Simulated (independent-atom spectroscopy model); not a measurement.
# X-ray reflectivity of ZnO / La₂O₃ / MgO / WS₂ / InP

Model calculation of the specular X-ray reflectivity by Parratt recursion with Névot-Croce roughness and Henke factors; no beam divergence or background; θ is the grazing angle of incidence, not 2θ. Photon energy 8047.8 eV; layers from the top.

```tsv
layer	density (g/cm³)	thickness (nm)	roughness of its top (nm)
ZnO	5.12	45.2	0.13
La₂O₃	6.23	2.55	0.54
MgO	3.32	4.48	0.5
WS₂	6.81	27.5	0.67
InP	4.81	substrate	0.97
```

(θ (°), log₁₀ R): (0.060, 0.00), (0.070, 0.00), (0.080, 0.00), (0.090, -0.01), (0.100, -0.01), (0.110, -0.01), (0.120, -0.01), (0.130, -0.01), (0.140, -0.01), (0.150, -0.01), (0.160, -0.01), (0.170, -0.01), (0.180, -0.01), (0.190, -0.01), (0.200, -0.01), (0.210, -0.02), (0.220, -0.02), (0.230, -0.02), (0.240, -0.02), (0.250, -0.02), (0.260, -0.03), (0.270, -0.03), (0.280, -0.04), (0.290, -0.05), (0.300, -0.06), (0.310, -0.14), (0.320, -0.44), (0.330, -0.57), (0.340, -0.87), (0.350, -0.49), (0.360, -0.86), (0.370, -1.82), (0.380, -1.08), (0.390, -0.90), (0.400, -0.87), (0.410, -1.11), (0.420, -2.20), (0.430, -1.71), (0.440, -1.14), (0.450, -1.07)

The reflectivity stays below one half from 0.32° on. Away from its ends the grid shows 3 minima deeper than 0.02 in log₁₀ R, and log₁₀ R is -1.1 at 0.45°.
